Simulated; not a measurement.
Input file for the program:

Input:
```yaml
crystal:
  lattice:
    - [4.905442, 0.0, 0.0]
    - [0.0, 4.905442, 0.0]
    - [0.0, 0.0, 3.159129]
  atoms:
    - { symbol: Zr, position: [0.0, 0.0, 0.0] }
    - { symbol: Zr, position: [0.5, 0.5, 0.5] }
    - { symbol: O, position: [0.30496, 0.30496, 0.0] }
    - { symbol: O, position: [0.80496, 0.19504, 0.5] }
    - { symbol: O, position: [0.19504, 0.80496, 0.5] }
    - { symbol: O, position: [0.69504, 0.69504, 0.0] }
kpoints:
  mp_grid: { grid: [5, 5, 8] }
hamiltonian:
  xc: r2scan
  pseudopotentials: { kind: paw }
scf:
  occupations: { method: gaussian, width: 0.05 }
relax:
  f_tol: 0.02
  max_steps: 150
  cell: {}
output: { eigenvalues: true }
```

Output (shortened):

```
Pseudopotential: Zr, paw, valence charge 12
Pseudopotential: O, paw, valence charge 6
Functional definition: r2SCAN
Crystal: 6 atoms, lattice volume = 76.019 Å³
Basis set: ecut = 500 eV, 1931 PW (Γ), exchange–correlation on 144×144×96 points (64 copies of the dense FFT grid, shifted against one another)
Bands: 30, of which v1, the nominal top of the filled ones, is band 24 counted from 1 (23 counted from 0)
Symmetry: 16 space group operations
Space group: P42/mnm (ITA 136), of the structure as read, at distance tolerance 4.2e-5 Å
k-points: 30 of 200
SCF iter   1: F=—  HF=-10675.930092 eV  |F-HF|=—  |Δ(HF+E_count)|=         —  Δρ=1.41e-2  dr2=1.90e-1  dr2_τ=3.77e-1  ethr=1.77e-3  ⟨swp⟩=5.8  Hψ=3660  notcnv=0
preconditioner: auto → Resta (q_TF=auto, 2.527 Å⁻¹)
SCF iter   2: F=—  HF=-10675.998901 eV  |F-HF|=—  |Δ(HF+E_count)|=   6.88e-2  Δρ=6.44e-3  dr2=1.48e-2  dr2_τ=7.56e-3  ethr=3.97e-4  ⟨swp⟩=2.0  Hψ=1730  notcnv=0  defer=43
SCF iter   3: F=—  HF=-10675.997261 eV  |F-HF|=—  |Δ(HF+E_count)|=   1.64e-3  Δρ=2.68e-3  dr2=3.47e-3  dr2_τ=4.06e-4  ethr=3.09e-5  ⟨swp⟩=2.6  Hψ=1646  notcnv=0  defer=43
SCF iter   4: F=—  HF=-10675.996887 eV  |F-HF|=—  |Δ(HF+E_count)|=   3.75e-4  Δρ=4.23e-4  dr2=8.45e-5  dr2_τ=1.43e-5  ethr=7.24e-6  ⟨swp⟩=2.0  Hψ=1364  notcnv=0  defer=43
SCF iter   5: F=—  HF=-10675.996921 eV  |F-HF|=—  |Δ(HF+E_count)|=   3.45e-5  Δρ=1.14e-4  dr2=9.74e-6  dr2_τ=6.62e-7  ethr=1.76e-7  ⟨swp⟩=2.2  Hψ=1397  notcnv=0  defer=43
SCF iter   6: F=—  HF=-10675.996921 eV  |F-HF|=—  |Δ(HF+E_count)|=   5.15e-9  Δρ=3.26e-5  dr2=8.53e-7  dr2_τ=4.57e-8  ethr=2.03e-8  ⟨swp⟩=2.0  Hψ=1337  notcnv=0  defer=43
SCF iter   7: F=-10675.996921 eV  HF=-10675.996921 eV  |F-HF|=1.63e-8  |Δ(HF+E_count)|=   8.25e-8  Δρ=6.43e-6  dr2=3.26e-8  dr2_τ=1.03e-9  ethr=2.08e-10  ⟨swp⟩=9.6  Hψ=3881  notcnv=0
SCF 1 converged in 7 iterations: F = -10675.996921 eV  dr2 = 3.26e-8
relax step   1: F+E_penalty+E_count = -10675.99692102 eV  Δ(F+E_penalty+E_count) = +0.000e0 eV  max|allowed force component| = 8.918e-2 eV/Å  Δτ_max = 0.0000 Å  P = +5.198 GPa  Ω = 76.019 Å³  (7 SCF iters, dr2 threshold 1.00e-7 eV, accepted)
Crystal: 6 atoms, lattice volume = 77.648 Å³
Basis set: ecut = 500 eV, 1949 PW (Γ), exchange–correlation on 144×144×96 points (64 copies of the dense FFT grid, shifted against one another)
iter 1 solved again at ethr=3.61e-5 eV; its pass at ethr=3.10e-3 eV (dr2=1.73e-2 eV) is discarded
SCF iter   1: F=—  HF=-10675.970288 eV  |F-HF|=—  |Δ(HF+E_count)|=         —  Δρ=6.37e-3  dr2=1.83e-2  dr2_τ=2.55e-1  ethr=3.61e-5  ⟨swp⟩=2.0  Hψ=5560  notcnv=0
preconditioner: auto → Resta (q_TF=auto, 2.518 Å⁻¹)
SCF iter   2: F=—  HF=-10676.040535 eV  |F-HF|=—  |Δ(HF+E_count)|=   7.02e-2  Δρ=3.29e-3  dr2=5.17e-3  dr2_τ=4.18e-4  ethr=3.61e-5  ⟨swp⟩=2.0  Hψ=1802  notcnv=0
SCF iter   3: F=—  HF=-10676.040726 eV  |F-HF|=—  |Δ(HF+E_count)|=   1.91e-4  Δρ=1.48e-3  dr2=1.23e-3  dr2_τ=1.93e-4  ethr=1.08e-5  ⟨swp⟩=2.0  Hψ=1380  notcnv=0
SCF iter   4: F=—  HF=-10676.040639 eV  |F-HF|=—  |Δ(HF+E_count)|=   8.71e-5  Δρ=4.37e-4  dr2=9.12e-5  dr2_τ=1.65e-5  ethr=2.57e-6  ⟨swp⟩=2.0  Hψ=1375  notcnv=0
SCF iter   5: F=—  HF=-10676.040742 eV  |F-HF|=—  |Δ(HF+E_count)|=   1.03e-4  Δρ=1.46e-4  dr2=9.16e-6  dr2_τ=1.07e-6  ethr=1.90e-7  ⟨swp⟩=2.2  Hψ=1338  notcnv=0
SCF iter   6: F=-10676.040750 eV  HF=-10676.040750 eV  |F-HF|=8.69e-8  |Δ(HF+E_count)|=   7.76e-6  Δρ=1.62e-5  dr2=1.54e-7  dr2_τ=1.07e-8  ethr=1.25e-9  ⟨swp⟩=4.0  Hψ=4227  notcnv=0
SCF 2 converged in 6 iterations: F = -10676.040750 eV  dr2 = 1.54e-7
relax step   2: F+E_penalty+E_count = -10676.04075001 eV  Δ(F+E_penalty+E_count) = -4.383e-2 eV  max|allowed force component| = 3.206e-1 eV/Å  Δτ_max = 0.0329 Å  P = -1.567 GPa  Ω = 77.648 Å³  energy of the carried Pulay correction = -1.139e-3 eV  (6 SCF …
Crystal: 6 atoms, lattice volume = 77.329 Å³
Basis set: ecut = 500 eV, 1947 PW (Γ), exchange–correlation on 144×144×96 points (64 copies of the dense FFT grid, shifted against one another)
iter 1 solved again at ethr=4.26e-6 eV; its pass at ethr=3.10e-3 eV (dr2=2.05e-3 eV) is discarded
SCF iter   1: F=—  HF=-10676.077257 eV  |F-HF|=—  |Δ(HF+E_count)|=         —  Δρ=2.48e-3  dr2=1.99e-3  dr2_τ=7.66e-2  ethr=4.26e-6  ⟨swp⟩=2.1  Hψ=5619  notcnv=0
preconditioner: auto → Resta (q_TF=auto, 2.520 Å⁻¹)
SCF iter   2: F=—  HF=-10676.081584 eV  |F-HF|=—  |Δ(HF+E_count)|=   4.33e-3  Δρ=1.26e-3  dr2=6.55e-4  dr2_τ=8.87e-5  ethr=4.15e-6  ⟨swp⟩=2.0  Hψ=1800  notcnv=0
SCF iter   3: F=—  HF=-10676.081765 eV  |F-HF|=—  |Δ(HF+E_count)|=   1.81e-4  Δρ=2.86e-4  dr2=3.19e-5  dr2_τ=1.19e-5  ethr=1.36e-6  ⟨swp⟩=2.7  Hψ=1524  notcnv=0
SCF iter   4: F=—  HF=-10676.081823 eV  |F-HF|=—  |Δ(HF+E_count)|=   5.82e-5  Δρ=1.08e-4  dr2=3.14e-6  dr2_τ=6.34e-7  ethr=6.65e-8  ⟨swp⟩=2.0  Hψ=1392  notcnv=0
SCF iter   5: F=—  HF=-10676.081828 eV  |F-HF|=—  |Δ(HF+E_count)|=   4.81e-6  Δρ=5.22e-5  dr2=1.59e-6  dr2_τ=2.54e-7  ethr=1.25e-9  ⟨swp⟩=6.1  Hψ=4133  notcnv=0
SCF iter   6: F=-10676.081828 eV  HF=-10676.081828 eV  |F-HF|=1.15e-8  |Δ(HF+E_count)|=   1.20e-7  Δρ=6.14e-6  dr2=1.18e-8  dr2_τ=2.56e-9  ethr=1.25e-9  ⟨swp⟩=2.7  Hψ=3191  notcnv=0
SCF 3 converged in 6 iterations: F = -10676.081828 eV  dr2 = 1.18e-8
relax step   3: F+E_penalty+E_count = -10676.08182753 eV  Δ(F+E_penalty+E_count) = -4.108e-2 eV  max|allowed force component| = 9.326e-2 eV/Å  Δτ_max = 0.0207 Å  P = -0.192 GPa  Ω = 77.329 Å³  energy of the carried Pulay correction = -9.177e-4 eV  (6 SCF …
Crystal: 6 atoms, lattice volume = 77.165 Å³
iter 1 solved again at ethr=1.22e-6 eV; its pass at ethr=3.10e-3 eV (dr2=5.87e-4 eV) is discarded
SCF iter   1: F=—  HF=-10676.083740 eV  |F-HF|=—  |Δ(HF+E_count)|=         —  Δρ=8.65e-4  dr2=6.09e-4  dr2_τ=8.51e-3  ethr=1.22e-6  ⟨swp⟩=2.0  Hψ=4579  notcnv=0
preconditioner: auto → Resta (q_TF=auto, 2.521 Å⁻¹)
SCF iter   2: F=—  HF=-10676.083873 eV  |F-HF|=—  |Δ(HF+E_count)|=   1.33e-4  Δρ=4.78e-4  dr2=1.93e-4  dr2_τ=1.10e-5  ethr=1.22e-6  ⟨swp⟩=2.1  Hψ=1405  notcnv=0
SCF iter   3: F=—  HF=-10676.083830 eV  |F-HF|=—  |Δ(HF+E_count)|=   4.25e-5  Δρ=1.78e-4  dr2=1.38e-5  dr2_τ=3.75e-6  ethr=4.02e-7  ⟨swp⟩=2.0  Hψ=1380  notcnv=0
SCF iter   4: F=—  HF=-10676.083832 eV  |F-HF|=—  |Δ(HF+E_count)|=   1.51e-6  Δρ=7.54e-5  dr2=1.67e-6  dr2_τ=2.43e-7  ethr=2.88e-8  ⟨swp⟩=2.0  Hψ=1379  notcnv=0
SCF iter   5: F=-10676.083833 eV  HF=-10676.083833 eV  |F-HF|=1.59e-7  |Δ(HF+E_count)|=   1.24e-6  Δρ=3.00e-5  dr2=3.39e-7  dr2_τ=4.69e-8  ethr=1.13e-9  ⟨swp⟩=5.2  Hψ=3700  notcnv=0
SCF 4 converged in 5 iterations: F = -10676.083833 eV  dr2 = 3.39e-7
relax step   4: F+E_penalty+E_count = -10676.08383298 eV  Δ(F+E_penalty+E_count) = -2.005e-3 eV  max|allowed force component| = 2.716e-3 eV/Å  Δτ_max = 0.0067 Å  P = +0.040 GPa  Ω = 77.165 Å³  energy of the carried Pulay correction = -8.033e-4 eV  (5 SCF …
Crystal: 6 atoms, lattice volume = 77.165 Å³
iter 1 solved again at ethr=1.69e-8 eV; its pass at ethr=3.10e-3 eV (dr2=8.11e-6 eV) is discarded
SCF iter   1: F=—  HF=-10676.084522 eV  |F-HF|=—  |Δ(HF+E_count)|=         —  Δρ=2.19e-4  dr2=1.81e-6  dr2_τ=6.34e-6  ethr=1.69e-8  ⟨swp⟩=3.5  Hψ=6287  notcnv=0
preconditioner: auto → Resta (q_TF=auto, 2.521 Å⁻¹)
SCF iter   2: F=—  HF=-10676.084599 eV  |F-HF|=—  |Δ(HF+E_count)|=   7.71e-5  Δρ=1.12e-4  dr2=5.03e-7  dr2_τ=4.50e-6  ethr=3.78e-9  ⟨swp⟩=2.2  Hψ=1335  notcnv=0
SCF iter   3: F=—  HF=-10676.084607 eV  |F-HF|=—  |Δ(HF+E_count)|=   8.07e-6  Δρ=3.89e-6  dr2=5.85e-9  dr2_τ=2.81e-9  ethr=1.05e-9  ⟨swp⟩=2.0  Hψ=1504  notcnv=0
SCF iter   4: F=—  HF=-10676.084607 eV  |F-HF|=—  |Δ(HF+E_count)|=   6.40e-9  Δρ=2.12e-6  dr2=2.03e-9  dr2_τ=6.32e-10  ethr=1.22e-11  ⟨swp⟩=2.0  Hψ=1620  notcnv=0
SCF iter   5: F=—  HF=-10676.084607 eV  |F-HF|=—  |Δ(HF+E_count)|=  6.06e-10  Δρ=5.49e-7  dr2=1.81e-10  dr2_τ=6.93e-11  ethr=4.23e-12  ⟨swp⟩=2.0  Hψ=1379  notcnv=0
SCF iter   6: F=-10676.084607 eV  HF=-10676.084607 eV  |F-HF|=0.00e0  |Δ(HF+E_count)|=  7.82e-11  Δρ=2.26e-7  dr2=3.15e-11  dr2_τ=3.18e-12  ethr=1.00e-12  ⟨swp⟩=4.0  Hψ=3128  notcnv=0
SCF 5 converged in 6 iterations: F = -10676.084607 eV  dr2 = 3.15e-11
relax step   5: F+E_penalty+E_count = -10676.08460689 eV  Δ(F+E_penalty+E_count) = -7.739e-4 eV  max|allowed force component| = 2.554e-3 eV/Å  Δτ_max = 0.0000 Å  P = +0.037 GPa  Ω = 77.165 Å³  stress off target by 4.06e-2 GPa  SCF on the basis re-selected at …
basis re-selected at this cell: Δ(F+E_penalty+E_count) = -7.739e-4 eV, ΔP = -0.003 GPa vs the last step
the relaxation is at rest under the 16 symmetry operations that the run kept from its start: a minimum is not shown …
SCF converged after 6 iterations
Free energy (F): -10676.084607 eV
Harris-Foulkes:  -10676.084607 eV  (|F-HF|=0.00e0)
Internal energy: -10676.084607 eV  (E = F + TS)
E sigma→0 (E₀):  -10676.084607 eV
Fermi energy:    10.746082 eV
--- Per-component energies (eV) ---
  E_band       = -292.806679
  E_kinetic    = 1375.093313
  E_local      = -2773.823425  (includes V_loc(G=0)·N_el)
  E_nonlocal   = 338.417226
  E_hartree    = 935.649145
  E_xc         = -609.386246
  E_vxc        = -850.983017  (∫ρ·V_xc dr)
  E_paw        = -6578.851437  (= ΣΔE_a)
  E_vpaw       = -305.185691  (= ΣTr[D̂ρ^β])
  E_aug_tail   = 0.004100  (compensation charges beyond the density's cutoff)
  E_vtau       = 52.372592  (kinetic-family band-sum trace: ∫τ·v_τ [+ j·A + Jᵃ·Aᵃ] dr)
  E_ewald      = -3362.730035
  E_core_change = -0.457247  (= ΣΔE_core)
  E_smearing   =  0.000000  (= −TS)
  E_closure    =  0.000000  (closes the sum)
  Σ components = -10676.084607   (vs F -10676.084607, Δ=0.00e0)
  [band-id]    e_kinetic+e_local+e_nonlocal+2·e_hartree+e_vxc+e_vpaw+e_augmentation_tail+e_vtau = -292.806612   (vs E_band -292.806679, Δ=6.69e-5)
--- Forces (eV/Å), atoms counted from 1 ---
  atom   1  Zr     0.00000000     0.00000000     0.00000000
  atom   2  Zr     0.00000000     0.00000000     0.00000000
  atom   3  O      0.00255388     0.00255388     0.00000000
  atom   4  O      0.00255388    -0.00255388     0.00000000
  atom   5  O     -0.00255388     0.00255388     0.00000000
  atom   6  O     -0.00255388    -0.00255388     0.00000000
  max |Σ_I F_I| component: 1.73e-18 eV/Å
--- Stress (GPa, compression-positive) ---
        0.040624       0.000000       0.000000
        0.000000       0.040624       0.000000
        0.000000       0.000000       0.030411
  P = ⅓ Tr σ = 0.0372 GPa (0.372 kbar)
--- Band table (eV; the first three rows and the last of 30) ---
  k-point 0: bands = ["-40.4300", "-40.3945", "-18.1790", "-18.1790", "-17.6894", "-17.6894", "-17.5665", "-17.4820", "-9.4658", "-9.0477", "-7.6657", "-7.6657", "3.6883", "3.8062", "4.4820", "5.0987", "5.0987", "6.9962", "6.9962", "7.1660", "7.9018", …
  k-point 1: bands = ["-40.4210", "-40.3882", "-18.1376", "-18.1376", "-17.7015", "-17.6870", "-17.6870", "-17.6277", "-9.2711", "-8.8857", "-7.8027", "-7.8027", "3.8770", "4.0468", "4.6342", "5.1270", "5.1270", "6.8057", "7.1565", "7.1565", "7.4615", …
  k-point 2: bands = ["-40.3988", "-40.3735", "-18.0308", "-18.0308", "-18.0074", "-17.9571", "-17.6858", "-17.6858", "-8.8134", "-8.5186", "-8.1269", "-8.1269", "4.3385", "4.6565", "5.0781", "5.2564", "5.2564", "6.0509", "6.6236", "7.3485", "7.3485", …
  k-point 29: bands = ["-40.3597", "-40.3597", "-18.4153", "-18.3896", "-17.8410", "-17.8069", "-17.7281", "-17.7266", "-8.8248", "-8.6140", "-8.0582", "-7.8368", "4.5926", "4.9143", "5.2637", "5.4395", "5.4415", "5.8592", "6.7203", "6.8224", "7.4920", …
--- Relaxed structure (4 steps of the walk, 4 accepted, 1 SCFs on fresh bases) ---
  F+E_penalty+E_count = -10676.08460689 eV   max|allowed force component| = 2.554e-3 eV/Å   (the final SCF, on the basis selected at the relaxed cell)
  cell:  # Å, volume = 77.1647 Å³
    - [4.867363792592558, 0.0, 0.0]
    - [0.0, 4.867363792592558, 0.0]
    - [0.0, 0.0, 3.2570990763620564]
  atoms:
    - { symbol: Zr, position: [0.0, 0.0, 0.0] }
    - { symbol: Zr, position: [0.5000000000000001, 0.5000000000000001, 0.5] }
    - { symbol: O, position: [0.30574416854329894, 0.30574416854329894, 0.0] }
    - { symbol: O, position: [0.805744168543299, 0.19425583145670114, 0.5] }
    - { symbol: O, position: [0.19425583145670114, 0.805744168543299, 0.5] }
    - { symbol: O, position: [0.6942558314567011, 0.6942558314567011, 0.0] }
```

Cost: around 50 core-seconds (rough) on shared cores.

Space group P4_2/mnm (rutile). A made-up cell: these elements were put on the sites of a structure type; the Crystallography Open Database copy checked does not list it. It is not the phase usual at ambient conditions (space group No. 14). The r²SCAN relaxation kept the symmetry of its start; whether a distortion lowers the energy is not shown. The run is not spin-polarised. Scalar-relativistic: spin–orbit coupling is off unless named, which matters more the heavier the elements.

Potentials: the later of the program's two PAW sets.

The program is a plane-wave DFT code.
